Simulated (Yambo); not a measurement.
Yambo input for a free-standing MoSe$_{2}$ monolayer (symmetry P-6m2, slab cell 16.3 Å high) under biaxial strain of -3 % in the plane (a = b = 3.1703 Å, c = 16.3000 Å, α = β = 90.00°, γ = 120.00°), on PBEsol (Quantum ESPRESSO, PseudoDojo norm-conserving, 86 Ry, without SOC) wavefunctions on a 24×24×1 mesh:

```
rim_cut
optics
chi
dipoles
kernel
RandQpts= 1000000
RandGvec= 2 Ry
CUTGeo= "slab z"
FFTGvecs= 30 Ry
Chimod= "HARTREE"
NGsBlkXd= 2 Ry
% QpntsRXd
 1 | 1 |
%
% BndsRnXd
 12 | 51 |
%
GrFnTpXd= "R"
% EnRngeXd
 0.0 | 20.0 | eV
%
% DmRngeXd
 0.2 | 0.2 | eV
%
CGrdSpXd= 50
ETStpsXd= 161
% LongDrXd
 1.0 | 0.0 | 0.0 |
%
```

First lines of the file o-*.alpha_q1_inv_rpa_dyson:

```
Polarizability  ( -<<X>> ) @ Q(1):   1.00000000     0.00000000     0.00000000    [q->0 direction]
#
# Polarizability units: length
#
# [ X ] Hartree size     :   57
# [GEN] GF Energies     : Perdew, Burke & Ernzerhof SOL(X)+Perdew, Burke & Ernzerhof SOL(C)
# [GEN] Green`s Function     : Retarded
#
# [GEN] Gauge     : Length
# [GEN] [r,Vnl] included     : yes
#
#    E[1] [eV]     Im(alpha)     Re(alpha)     Im(alpha_o)     Re(alpha_o)
#
     0.000000     0.64062E-12     15.35906     0.62106E-17     15.95948
     0.125000     0.074621     15.38179     0.079152     15.98357
     0.250000     0.151254     15.45056     0.160512     16.05647
     0.375000     0.232076     15.56716     0.246474     16.18015
     0.500000     0.319611     15.73472     0.339830     16.35802
     0.625000     0.416992     15.95795     0.444065     16.59528
     0.750000     0.528319     16.24355     0.563776     16.89930
     0.875000     0.659242     16.60080     0.705355     17.28038
     1.000000     0.817925     17.04254     0.878123     17.75277
     1.125000     1.016750     17.58655     1.096372     18.33636
     1.250000     1.275520     18.25779     1.383231     19.05922
     1.375000     1.627921     19.09169     1.778561     19.96136
     1.500000     2.135568     20.13830     2.356350     21.09934
     1.625000     2.920989     21.46311     3.265999     22.54579
     1.750000     4.245480     23.11496     4.830097     24.34384
     1.875000     6.619372     24.91853     7.673346     26.22574
     2.000000     10.47840     25.97292     12.23070     26.96965
     2.125000     15.14241     25.00204     17.34986     25.03142
     2.250000     18.94708     21.81041     20.71610     20.62938
     2.375000     20.73590     17.29146     21.24297     15.59310
     2.500000     20.06824     13.23295     19.54475     12.06451
     2.625000     18.12366     10.71612     17.30488     10.32266
     2.750000     15.97691     10.00959     15.28308     10.13897
     2.875000     14.70412     10.70449     14.22441     11.11025
     3.000000     14.83664     11.82523     14.54812     12.35950
     3.125000     16.12302     12.64646     16.00306     13.24564
     3.250000     18.52145     12.44015     18.55308     13.03839
     3.375000     20.62383     10.45256     20.77739     10.98803
     3.500000     21.56895     7.946509     21.75179     8.338021
     3.625000     21.68721     5.222568     21.69725     5.544350
     3.750000     20.85009     3.169725     20.73629     3.673326
```
(The file goes on to the top of the energy range; α is in bohr.) Convergence of the RPA response with its 24×24×1 mesh was not tested.

Geometry strained from the cell relaxed with PBEsol, atoms relaxed again.
